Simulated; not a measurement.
### Question
ScAg (CsCl type, Pm-3m) is relaxed with PBEsol in a plane-wave PAW code. What lattice parameters of the conventional cell result?

### Answer
a = 3.382 Å.

The cell is a constructed one: a structure type filled with these elements; the Crystallography Open Database files this formula in space group No. 221, but the cells were not matched. Whether it is the stable phase at ambient conditions was not checked. The cell was relaxed with PBEsol under the symmetry of its start; of distortions, only those at the zone centre were tested. No spin polarisation was allowed.

Potentials: the earlier of the program's two PAW sets. The files were generated under PBE; for other functionals the program regenerates the frozen cores, and for LDA and PBEsol the local potential too.
